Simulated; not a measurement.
MgSe:
```yaml
crystal:
  lattice:
    - [4.22023, 0.00000, 0.00000]
    - [-2.11012, 3.65483, 0.00000]
    - [0.00000, 0.00000, 6.78239]
  atoms:
    - { symbol: Mg, position: [0.66667, 0.33333, 0.49758] }
    - { symbol: Mg, position: [0.33333, 0.66667, 0.99758] }
    - { symbol: Se, position: [0.66667, 0.33333, 0.87742] }
    - { symbol: Se, position: [0.33333, 0.66667, 0.37742] }
```

Tensor components refer to the Cartesian frame of this cell.

Problem. Give the high-frequency dielectric tensor and the Born effective charge tensors of the independent atoms from DFPT, plane-wave PAW PBEsol.

Solution. 
ε∞:
```
4.71  0.00  0.00
0.00  4.71  0.00
0.00  0.00  4.84
```
Z* of atom 1 (Mg), rows: field, columns: displacement, in e:
```
1.88  0.00  0.00
0.00  1.88  0.00
0.00  0.00  1.96
```
Z* of atom 3 (Se), rows: field, columns: displacement, in e:
```
-1.88   0.00   0.00
 0.00  -1.88   0.00
 0.00   0.00  -1.96
```

Space group P6_3mc (wurtzite). The workflow started from a Materials Project entry (that database holds measured and hypothetical structures alike); the Crystallography Open Database copy checked does not list it. COD files the formula under space group No. 225. Whether it is the stable phase at ambient conditions was not checked. The PBEsol relaxation kept the symmetry of its start; its stability against distortions is not shown here. Spin–orbit coupling is left out wherever it is not named.

Potentials: the earlier of the program's two PAW sets. The files were generated under PBE; for other functionals the program regenerates the frozen cores, and for LDA and PBEsol the local potential too.
